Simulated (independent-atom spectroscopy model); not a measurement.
# X-ray reflectivity of Rh / IrO₂ / Ir / Si

Model calculation of the specular X-ray reflectivity by Parratt recursion with Névot-Croce roughness and Henke factors; no beam divergence or background; θ is the grazing angle of incidence, not 2θ. Photon energy 8047.8 eV; layers from the top.

| layer | density (g/cm³) | thickness (nm) | roughness of its top (nm) |
| --- | --- | --- | --- |
| Rh | 11.7 | 19.3 | 0.81 |
| IrO₂ | 10.19 | 38.8 | 0.1 |
| Ir | 22.26 | 2.48 | 0.8 |
| Si | 2.33 | substrate | 0.21 |

| θ (°) | log₁₀ R |
| --- | --- |
| 0.07 | -0.01 |
| 0.09 | -0.01 |
| 0.11 | -0.02 |
| 0.13 | -0.02 |
| 0.15 | -0.03 |
| 0.17 | -0.03 |
| 0.19 | -0.03 |
| 0.21 | -0.04 |
| 0.23 | -0.04 |
| 0.25 | -0.05 |
| 0.27 | -0.05 |
| 0.29 | -0.06 |
| 0.31 | -0.07 |
| 0.33 | -0.08 |
| 0.35 | -0.09 |
| 0.37 | -0.10 |
| 0.39 | -0.11 |
| 0.41 | -0.14 |
| 0.43 | -0.18 |
| 0.45 | -0.25 |
| 0.47 | -0.38 |
| 0.49 | -0.61 |
| 0.51 | -0.96 |
| 0.53 | -1.02 |
| 0.55 | -1.08 |
| 0.57 | -1.21 |
| 0.59 | -1.01 |
| 0.61 | -1.83 |
| 0.63 | -1.42 |
| 0.65 | -1.54 |
| 0.67 | -2.48 |
| 0.69 | -1.37 |
| 0.71 | -1.71 |
| 0.73 | -2.28 |
| 0.75 | -1.44 |
| 0.77 | -1.72 |
| 0.79 | -3.16 |
| 0.81 | -1.76 |
| 0.83 | -1.98 |
| 0.85 | -2.71 |
| 0.87 | -1.80 |
| 0.89 | -1.92 |
| 0.91 | -3.58 |
| 0.93 | -2.01 |
| 0.95 | -1.86 |
| 0.97 | -2.51 |
| 0.99 | -2.58 |
| 1.01 | -2.13 |
| 1.03 | -2.49 |
| 1.05 | -2.65 |

The reflectivity stays below one half from 0.47° on. Away from its ends the grid shows 8 minima deeper than 0.02 in log₁₀ R, and log₁₀ R is -2.7 at 1.05°. Above the critical angle this step would barely resolve the fastest fringes.
